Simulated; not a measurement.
KMgF$_{3}$ (cubic perovskite, Pm-3m) at seven volumes, HSE06 (plane waves, PAW), scaled uniformly. One row is withheld.

```tsv
V (Å³/atom)	P (GPa)
11.695	8.50
12.081	5.19
12.466	2.38
12.852	0.00
13.237	-2.02
13.623	-3.74
14.009	?
```

Fit the shown pressures and predict the withheld one.

P = (3/2)B₀(x^(7/2) − x^(5/2))[1 + (3/4)(B′ − 4)(x − 1)] with x = (V₀/V)^(2/3). Least squares on the six rows gives V₀ = 12.852 Å³/atom, B₀ = 73.0 GPa, B′ = 4.44. At V = 14.009, x = 0.9442 and P = -5.20 GPa. The run itself gave -5.19 GPa.

Symmetry was held in the HSE06 relaxation.

Potentials: the later of the program's two PAW sets.
